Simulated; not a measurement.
An input:

Input:
```yaml
crystal:
  lattice:
    - [6.4023859886, 0.0, 0.0]
    - [0.0, 3.4073342722, 0.0]
    - [0.0, 0.0, 6.1723896516]
  atoms:
    - { symbol: Ti, position: [0.0066676944, 0.25, 0.8050636757] }
    - { symbol: Ti, position: [0.4933323056, 0.75, 0.3050636757] }
    - { symbol: Ti, position: [0.5066676944, 0.25, 0.6949363243] }
    - { symbol: Ti, position: [0.9933323056, 0.75, 0.1949363243] }
    - { symbol: Se, position: [0.215404538, 0.25, 0.4223592995] }
    - { symbol: Se, position: [0.284595462, 0.75, 0.9223592995] }
    - { symbol: Se, position: [0.715404538, 0.25, 0.0776407005] }
    - { symbol: Se, position: [0.784595462, 0.75, 0.5776407005] }
kpoints:
  mp_grid: { grid: [7, 12, 7] }
  band_path:
    path:
      - [[0.0, 0.0, 0.0], [0.5, 0.0, 0.0], [0.5, 0.5, 0.0], [0.0, 0.5, 0.0], [0.0, 0.0, 0.0], [0.0, 0.0, 0.5], [0.5, 0.0, 0.5], [0.5, 0.5, 0.5], [0.0, 0.5, 0.5], [0.0, 0.0, 0.5]]  # Γ-X-S-Y-Γ-Z-U-R-T-Z
      - [[0.5, 0.0, 0.0], [0.5, 0.0, 0.5]]  # X-U
      - [[0.0, 0.5, 0.0], [0.0, 0.5, 0.5]]  # Y-T
      - [[0.5, 0.5, 0.0], [0.5, 0.5, 0.5]]  # S-R
    npoints: 9
basis: { xc_grid: 2 }
hamiltonian:
  xc: pbesol
  pseudopotentials: { kind: paw }
scf:
  n_extra_bands: 16
  convergence: { dr2_threshold: 0.0000000001 }
  occupations: { method: gaussian, width: 0.05 }
checkpoint: { write: metal.run }
output:
  forces: true
  stress: true
  eigenvalues: true
  cutoff_correction: 700 eV
  dos:
    e_range: [-15.0, 12.0]
    de: 0.05
    nscf_kmesh: { grid: [10, 18, 10] }
    projected: { site_lists: { cell: [Se, Ti] } }
```

### Question
How many symmetry operations and irreducible k-points will the run report?

### Answer
8 operations, 112 of 588 k-points.

### Question
With a cutoff of 420 eV, how many plane waves at Γ?

### Answer
2631.

It took very roughly 5 core-minutes on shared server cores.

Space group Pnma. The workflow started from an entry of the Crystallography Open Database (COD), which files this formula under 2 space groups. Its standing as an ambient phase is unchecked. The cell was relaxed with PBEsol under the symmetry of its start; whether a distortion lowers the energy is not shown. No spin polarisation was allowed.

Potentials: the later of the program's two PAW sets.

The program is a plane-wave DFT code.
